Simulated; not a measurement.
**Computed properties of Na**

Na:
```cif
data_Na4
_chemical_formula_sum 'Na4'
_space_group_name_H-M_alt 'P63/mmc'
_space_group_IT_number 194
_space_group_name_Hall '-P 6c 2c'
_cell_length_a 3.64647
_cell_length_b 3.64647
_cell_length_c 11.83229
_cell_angle_alpha 90.000
_cell_angle_beta 90.000
_cell_angle_gamma 120.000
loop_
_atom_site_label
_atom_site_type_symbol
_atom_site_symmetry_multiplicity
_atom_site_Wyckoff_symbol
_atom_site_fract_x
_atom_site_fract_y
_atom_site_fract_z
_atom_site_occupancy
Na1 Na 2 a 0.00000 0.00000 0.00000 1
Na2 Na 2 c 0.33333 0.66667 0.25000 1
```

Space group P6_3/mmc (No. 194), dhcp (α-La type); conventional cell a = 3.646 Å, b = 3.646 Å, c = 11.832 Å, α = 90.00°, β = 90.00°, γ = 120.00°.

Method: the unnamed program at the PBE+D3(BJ) level (PAW). The cell and atoms are relaxed at this level. Other levels are named where they apply.

Cell and energy:

```
Quantity              Value
---------------  ----------
Volume per atom    34.06 Å³
Density          1.12 g/cm³
```

Electronic structure:

```
Property                                                                    Result
------------------------------------  --------------------------------------------
Electronic character                                             metallic (no gap)
Density of states at the Fermi level  0.47 states/eV per atom (mean over ±0.08 eV)
```

The first step of the workflow began from a Materials Project structure, measured or hypothetical; the Crystallography Open Database files this formula in space group No. 194, but the cells were not matched. It is not the phase usual at ambient conditions (space group No. 229). The PBE+D3(BJ) relaxation kept the symmetry of its start; its stability against distortions is not shown here. The pairwise dispersion correction was not fitted to metals. Axis ratios of metals converge slowly with the k-mesh, so a and c are less sure than the volume.

Potentials: the later of the program's two PAW sets.
